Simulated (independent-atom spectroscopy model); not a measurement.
# CaAsPt: microprobe k-ratios

Material: CaAsPt, density 7.988 g/cm³ (from a DFT-relaxed cell). Simulated microprobe data: single-scattering Monte Carlo (8000 tracks, Dirac elastic cross sections, Joy-Luo stopping), k-ratios against notional pure-element standards, absorption on the way out, no fluorescence or Coster-Kronig feeding. H to Be give no line.

Input settings:

```yaml
task: "epma"
elements: ["Ca", "As", "Pt"]
counts: [1, 1, 1]
density: 7.988   # g/cm^3
beam_energy: 15.0   # keV
take_off_angle: 52.5   # deg
```

Beam 15 keV at normal incidence, take-off angle 52.5°.

```tsv
line	mass share (%)	k-ratio	k / mass fraction	escaping fraction	mean depth (nm)
Ca Kα	12.9	0.139	1.08	0.82	200
As Lα	24.2	0.204	0.84	0.62	230
Pt Mα	62.9	0.528	0.84	0.75	220
```

Run: 0.66 s of CPU time on 1 thread of Intel(R) Xeon(R) Processor @ 2.60GHz (shared host), peak memory 0.87 GiB. The time includes the standards where they had not yet been cached.
